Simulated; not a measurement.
ScGe₂P₄:
```yaml
crystal:
  lattice:
    - [3.65075, 0.00000, 0.00000]
    - [-1.82537, 3.16164, 0.00000]
    - [0.00000, 0.00000, 46.00000]
  atoms:
    - { symbol: P, position: [0.33333, 0.66667, 0.39478] }
    - { symbol: Ge, position: [0.66667, 0.33333, 0.41721] }
    - { symbol: P, position: [0.66667, 0.33333, 0.46677] }
    - { symbol: Sc, position: [0.00000, 0.00000, 0.50000] }
    - { symbol: P, position: [0.33333, 0.66667, 0.53323] }
    - { symbol: Ge, position: [0.33333, 0.66667, 0.58279] }
    - { symbol: P, position: [0.66667, 0.33333, 0.60522] }
```
Free-standing layer in the xy plane with vacuum along z and no interaction between images.

Relaxed with r²SCAN+D4. Special points in fractions of this cell's reciprocal vectors: Γ (0.000, 0.000, 0.000); M (0.500, 0.000, 0.000); K (0.333, 0.333, 0.000).

Q: List the band energies nearest the Fermi level at these points for DFT-r²SCAN+D4 with spin–orbit coupling with PAW potentials.

A: In eV from the Fermi level; about four levels below and three above (degenerate sets whole), none deeper than 8.9 eV; points with the same levels are listed once.

```json
[
 {"k": "Γ", "below": "-0.53 -0.53 -0.49 -0.49", "above": "1.38 1.38 1.43 1.43"},
 {"k": "M", "below": "-0.88 -0.88 -0.76 -0.76", "above": "0.11 0.11 1.01 1.01"},
 {"k": "K", "below": "-1.18 -1.18 -1.15 -1.15", "above": "2.56 2.56 2.58 2.58"}
]
```

Space group P-3m1 (MA2Z4 (octahedral core, outer Z over the far inner Z)-type). The layer was typed in or built on a layer type; whether it exists free-standing was not checked. The r²SCAN+D4 relaxation kept the symmetry of its start; whether a distortion lowers the energy is not shown. The workflow began spin-polarised and lost its moments. The cell computed holds one Sc atom, so antiferromagnetic order between Sc atoms was not within reach.

Potentials: the later of the program's two PAW sets.
